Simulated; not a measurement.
TiTe2 (R3m), relaxed with PBE+D3(BJ) (plane waves, PAW): a = 3.694 Å, b = 3.694 Å, c = 19.633 Å, α = 90.00°, β = 90.00°, γ = 120.00°.

- ΔH_f (eV/atom): -0.58

The same phase is relaxed and computed with r²SCAN+D4 in the same code. What are the cell and these values now?

a = b = 3.762 Å, c = 20.737 Å, α = β = 90.00°, γ = 120.00°.

* **ΔH_f (eV/atom)**: -0.73

Constructed cells (a structure type filled with these elements, in neither database checked): TiTe2, R3m (Ti on 3a, Te on 3a, Te on 3a). All cells were relaxed under the symmetry of their starts (and spin orders); stability against distortions was not tested throughout. Rows with no word on spin ran without spin polarisation. Scalar-relativistic: spin–orbit coupling is off unless named, which matters more the heavier the elements.

Potentials: the later of the program's two PAW sets.

The program is a plane-wave DFT code.

Formation energies count from the lowest solids of the elements computed at the same level, not from gases.
